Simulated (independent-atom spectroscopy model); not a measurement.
# X-ray reflectivity of PbS / Al₂O₃

Calculated: specular X-ray reflectivity by Parratt recursion with Névot-Croce roughness and Henke factors; no beam divergence or background; θ is the grazing angle of incidence, not 2θ. Photon energy 8047.8 eV; layers from the top.

```
layer  density (g/cm³)  thickness (nm)  roughness of its top (nm)
  PbS             7.38            11.2                       0.86
Al₂O₃             3.95       substrate                       0.33
```

| θ (°) | log₁₀ R |
| --- | --- |
| 0.1 | -0.03 |
| 0.15 | -0.04 |
| 0.2 | -0.06 |
| 0.25 | -0.09 |
| 0.3 | -0.22 |
| 0.35 | -0.42 |
| 0.4 | -0.74 |
| 0.45 | -1.23 |
| 0.5 | -1.88 |
| 0.55 | -2.29 |
| 0.6 | -2.17 |
| 0.65 | -2.14 |
| 0.7 | -2.25 |
| 0.75 | -2.52 |
| 0.8 | -2.94 |
| 0.85 | -3.56 |
| 0.9 | -3.71 |
| 0.95 | -3.39 |
| 1 | -3.27 |
| 1.05 | -3.31 |
| 1.1 | -3.50 |
| 1.15 | -3.87 |
| 1.2 | -4.55 |
| 1.25 | -5.80 |
| 1.3 | -4.63 |
| 1.35 | -4.28 |
| 1.4 | -4.21 |
| 1.45 | -4.29 |
| 1.5 | -4.53 |
| 1.55 | -4.95 |
| 1.6 | -5.64 |
| 1.65 | -5.65 |
| 1.7 | -5.21 |
| 1.75 | -5.03 |
| 1.8 | -5.02 |
| 1.85 | -5.12 |
| 1.9 | -5.33 |
| 1.95 | -5.60 |
| 2 | -5.80 |
| 2.05 | -5.78 |
| 2.1 | -5.69 |
| 2.15 | -5.65 |
| 2.2 | -5.69 |
| 2.25 | -5.78 |
| 2.3 | -5.91 |
| 2.35 | -6.04 |
| 2.4 | -6.11 |
| 2.45 | -6.14 |
| 2.5 | -6.16 |
| 2.55 | -6.19 |
| 2.6 | -6.24 |
| 2.65 | -6.31 |
| 2.7 | -6.39 |
| 2.75 | -6.47 |
| 2.8 | -6.53 |
| 2.85 | -6.57 |
| 2.9 | -6.62 |
| 2.95 | -6.67 |
| 3 | -6.73 |
| 3.05 | -6.79 |

The reflectivity stays below one half from 0.35° on. Away from its ends the grid shows 5 minima deeper than 0.02 in log₁₀ R, and log₁₀ R is -6.8 at 3.05°.
